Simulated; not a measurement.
Re (bcc (W type), Im-3m) at seven volumes, DFT-PBEsol with PAW potentials, scaled uniformly. One row is withheld.

```
V (Å³/atom)  P (GPa)
-----------  -------
13.364         44.27
13.805         27.02
14.245         12.41
14.686          0.00
15.126        -10.53
15.567             ?
16.008        -26.99
```

Q: Fit the shown pressures and predict the withheld one.

A: P = (3/2)B₀(x^(7/2) − x^(5/2))[1 + (3/4)(B′ − 4)(x − 1)] with x = (V₀/V)^(2/3). Least squares on the six rows gives V₀ = 14.686 Å³/atom, B₀ = 380 GPa, B′ = 4.48. At V = 15.567, x = 0.9619 and P = -19.43 GPa. The run itself gave -19.45 GPa.

The start of the workflow was typed in or built on a structure type; the Crystallography Open Database copy checked does not list it. It is not the phase usual at ambient conditions (space group No. 194). The cell was relaxed with PBEsol under the symmetry of its start. At this level the phase is mechanically unstable. The run is not spin-polarised. Spin–orbit coupling is left out wherever it is not named.

Potentials: the earlier of the program's two PAW sets. The files were generated under PBE; for other functionals the program regenerates the frozen cores, and for LDA and PBEsol the local potential too.
